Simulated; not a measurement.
## RuS2: gradients before and after relaxing the atoms

Start: a structure deposited in the COD, atoms as given.

Space group Pa-3 (No. 205); a = 5.5700 Å.

```
site  Wyckoff  site symmetry       x       y       z
  Ru       4a           .-3.  0.0000  0.0000  0.0000
   S       8c            .3.  0.6250  0.6250  0.6250
```

One atom of each set is listed.

Method: Kohn–Sham DFT, PBE, plane waves and PAW, scalar-relativistic, collinear spin, 420 eV cutoff, Γ-centred 6×6×6 k-points, Fermi–Dirac smearing 0.05 eV. Start moments as typed (μB): 2 on each Ru, none on the rest.

The largest force at the start is 1.2 eV/Å. Relaxing the ions at fixed cell moves them by 0.114 Å at most (atom 5, S) and 0.093 Å rms.

| site | moved (Å) | first shell before | first shell after | V_zz before (10²¹ V/m²) | η before |
| --- | --- | --- | --- | --- | --- |
| Ru | 0.000 | 6 S at 2.31 Å | 6 S at 2.33 Å | -6.36 | 0.00 |
| S | 0.114 | 3 Ru at 2.31 Å, 1 S at 2.41 Å | 1 S at 2.18 Å, 3 Ru at 2.33 Å | 11.77 | 0.00 |

Question: How do the gradients change?

Answer: 

| site | V_zz after | η after | change of V_zz |
| --- | --- | --- | --- |
| Ru | -4.80 | 0.00 | +1.56 |
| S | 14.50 | 0.00 | +2.73 |

The largest change of V_zz is on S, from 11.77 to 14.50. In per cent, |V_zz| changes by -25 on Ru, +23 on S (all sites that start above 2). The electronic state changes along with the positions (a gap opens), so the changes aren't those of geometry alone.

Without spin–orbit coupling (the program notes it for Ru) the gradients can shift by some per cent, and by up to a factor of two, as the program warns. With these PAW files V_zz is typically within 2 to 3 % of all-electron values, but misses above 10 % occur on Ru. The start moments die out, and the run ends without spin.
Before: At this cell the PBE pressure is 10 GPa, so with PBE the cell would grow if it were relaxed. The entry's cell may itself be off. The run finds no gap above 0.1 eV (a metal, or nearly one), so the gradients can move by 10 % or more with the k-mesh. Semilocal functionals make gaps too small and can close them, so the real compound need not be a metal.
After: At this cell the PBE pressure is 8 GPa, so with PBE the cell would grow if it were relaxed.

Of two timed runs behind this (inputs of 12 atoms), the shorter took 70 s of wall time and the longer 4 min, on one thread of Arm Neoverse V2. Launch command: `dft run input.yaml --threads 1 --pin off --max-ram 3072MiB --backend cpu --events-out ev --progress --plain --runs-dir out`. The hosts were shared, so the times are rough. The program was a development build.
